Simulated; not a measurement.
AgTi4S8 in space group P-3m1 (No. 164; Pearson symbol hP13) at seven volumes, DFT-r²SCAN+D4 with PAW potentials, shape and atoms relaxed at each. One row is withheld.

| V (Å³/atom) | P (GPa) |
|---|---|
| 17.856 | 5.57 |
| 18.445 | 3.31 |
| 19.034 | ? |
| 19.623 | 0.00 |
| 20.211 | -1.17 |
| 20.800 | -2.10 |
| 21.389 | -2.81 |

Q: Fit the shown pressures and predict the withheld one.

A: Third-order Birch–Murnaghan: P = (3/2)B₀(x^(7/2) − x^(5/2))[1 + (3/4)(B′ − 4)(x − 1)] with x = (V₀/V)^(2/3). Least squares on the six rows gives V₀ = 19.624 Å³/atom, B₀ = 43.52 GPa, B′ = 6.55. At V = 19.034, x = 1.0206 and P = 1.47 GPa. The run itself gave 1.48 GPa.

The cell is a constructed one: a structure type filled with these elements; neither database checked (COD, Materials Project) lists it. Whether it is the stable phase at ambient conditions was not checked. The r²SCAN+D4 relaxation kept the symmetry of its start; its stability against distortions is not shown here. The run is not spin-polarised.

Potentials: the later of the program's two PAW sets.
